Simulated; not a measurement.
MgTe (NiAs type, P6_3/mmc), PBE (plane waves, PAW), all energies at zero smearing, with the estimated change up to a 700 eV cutoff added, with one set of potentials and settings (totals compare only within such a set). Cell of 4 atoms (2 Mg, 2 Te): -17810.859 eV.

| element | reference phase | E (eV/atom) |
|---|---|---|
| Mg | P6_3/mmc, 2 atoms in the cell | -1923.8026 |
| Te | P3_221, 3 atoms in the cell | -6979.9590 |

Formation energy per atom, worked out: (-17810.859 − 2×(-1923.8026) − 2×(-6979.9590))/4 = -0.834 eV/atom (-80 kJ per mol of atoms), at 0 K, without zero-point energy or fitted corrections.

A made-up cell: these elements were put on the sites of a structure type; the Crystallography Open Database copy checked does not list it. COD files the formula under space group No. 186, so this cell is another polymorph or a model. Its standing as an ambient phase is unchecked. The cell was relaxed with PBE under the symmetry of its start; whether a distortion lowers the energy is not shown. The references are the lowest solids computed at this level, not always the standard phases. Spin–orbit coupling is left out wherever it is not named.

Potentials: the later of the program's two PAW sets.
